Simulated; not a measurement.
WS$_{2}$:
```
WS2
1.0
    3.15394     0.00000     0.00000
   -1.57697     2.73140     0.00000
    0.00000     0.00000     6.70173
W S
1 2
Direct
  0.00000   0.00000   0.00000
  0.33333   0.66667   0.76482
  0.33333   0.66667   0.23518
```

Relaxed with PBE+D3(BJ). Special points in fractions of this cell's reciprocal vectors: Γ (0.000, 0.000, 0.000); M (0.500, 0.000, 0.000); K (0.333, 0.333, 0.000); A (0.000, 0.000, 0.500); L (0.500, 0.000, 0.500); H (0.333, 0.333, 0.500).

Q: List the band energies nearest the valence-band maximum at these points for the unnamed program at the PBE+D3(BJ) with spin–orbit coupling level (PAW).

A: In eV from the valence-band maximum; about four levels below and three above (degenerate sets whole), none deeper than 8.9 eV; points with the same levels are listed once.

```tsv
k	below	above
Γ	-1.84 -1.84 -0.92 -0.92	2.47 2.47 2.50 2.50
M	-1.74 -1.74 -1.44 -1.44	2.47 2.47 2.88 2.88
K	-2.53 -2.45 -0.64 -0.24	1.51 1.54 2.99
A	-1.86 -1.86 0.00 0.00	2.44 2.44 2.50 2.50
L	-1.63 -1.63 -1.12 -1.12	2.48 2.48 3.06 3.06
H	-3.28 -3.22 -0.57 -0.14	1.48 1.53 2.56
```

Space group P-6m2. The first step of the workflow began from a Materials Project structure, measured or hypothetical; the Crystallography Open Database copy checked does not list it. It is not the phase usual at ambient conditions (space group No. 194). The cell keeps a stress of up to 0.3 GPa. The cell was relaxed with PBE+D3(BJ) under the symmetry of its start. At this level the phase is mechanically unstable. The run is not spin-polarised.

Potentials: the later of the program's two PAW sets.
